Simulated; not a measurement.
Input and command of a calculation (plane waves; scalar-relativistic PAW potentials unless the input names others):

```yaml
crystal:
  lattice:
    - [0.0, 4.1153119921, 4.1153119921]
    - [4.1153119921, 0.0, 4.1153119921]
    - [4.1153119921, 4.1153119921, 0.0]
  atoms:
    - { symbol: Rb, position: [0.25, 0.25, 0.25], spin: 2.0 }
    - { symbol: Rb, position: [0.75, 0.75, 0.75] }
    - { symbol: Rb, position: [0.5, 0.5, 0.5] }
    - { symbol: Pd, position: [0.0, 0.0, 0.0] }
basis:
  ecutwfc: 420
kpoints:
  mp_grid: { grid: [10, 10, 10] }
hamiltonian:
  xc: pbe
scf:
  occupations: { method: gaussian, width: 0.1 }
  max_iter: 75
output:
  forces: true
  eigenvalues: true
  stress: true
```

```bash
dft run input.yaml --threads 1 --pin off --max-ram 1331MiB --backend cpu --events-out ev --progress --plain --runs-dir out
```

Will this input run?

The program refuses it, because of a moment without spin polarisation (crystal.atoms[0].spin: not typed → 2.0). Without that key it is accepted.

Abridged log:
```
Error: inconsistent input (magnetization.spin_polarized): false but per-atom `spin:`, `per_species`, `initial_magnetization`, `magnetic_field`, or `spin_locking` is set
```